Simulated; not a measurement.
Data sheet: K$_{2}$Sn$_{2}$O$_{3}$ (DFT)

K₂Sn₂O₃:
```
K2Sn2O3
1.0
   -4.15585     4.15585     4.15585
    4.15585    -4.15585     4.15585
    4.15585     4.15585    -4.15585
K Sn O
4 4 6
Cartesian
  1.99244  -1.99244   2.16340
  2.16340   1.99244  -1.99244
  1.99244   1.99244   1.99244
 -1.99244   2.16340   1.99244
  0.02382   0.02382   0.02382
 -0.02382   4.13203   0.02382
  0.02382  -0.02382   4.13203
  4.13203   0.02382  -0.02382
 -2.07792   3.96509   4.15585
  2.07792   0.19076   4.15585
  4.15585  -2.07792   3.96509
  4.15585   2.07792   0.19076
  3.96509   4.15585  -2.07792
  0.19076   4.15585   2.07792
```

Space group I2_13 (No. 199); conventional cell a = 8.312 Å, b = 8.312 Å, c = 8.312 Å, α = 90.00°, β = 90.00°, γ = 90.00°.

Method: plane-wave PAW PBEsol. Geometry: relaxed at this level of theory. Other levels are named where they apply.

Cell and energy:

```json
{
 "volume_per_atom": "20.51 Å³",
 "density": "4.21 g/cm³",
 "Formation energy from the elements (no fitted shifts)": "-1448 meV/atom"
}
```

Electronic structure:

```json
{
 "band_gap": "1.07 eV (indirect)",
 "valence_band_maximum": "at H",
 "conduction_band_minimum": "on the Γ–H line, 83 % of the way from Γ (6 equivalent valleys)",
 "smallest_direct_gap_on_the_standard_path": "1.12 eV",
 "electron_effective_mass": "0.42, 0.49, 1.8 mₑ (principal values)",
 "hole_effective_mass": "0.20 mₑ (isotropic)",
 "HSE06 gap on the PBEsol cell": "1.76 eV",
 "Gap with spin–orbit coupling": "0.95 eV"
}
```

Mechanics:

```json
{
  "Bulk modulus (Birch–Murnaghan fit)": "25.0 GPa",
  "Pressure derivative B′": "5.2"
}
```

The first step of the workflow began from a Materials Project structure, measured or hypothetical; the Crystallography Open Database copy checked does not list it. COD files the formula under space group No. 166. Its standing as an ambient phase is unchecked. The PBEsol relaxation kept the symmetry of its start; whether a distortion lowers the energy is not shown. The references are the lowest solids computed at this level, not always the standard phases (solids in place of the gases). Spin–orbit coupling is left out wherever it is not named.

Potentials: the later of the program's two PAW sets.
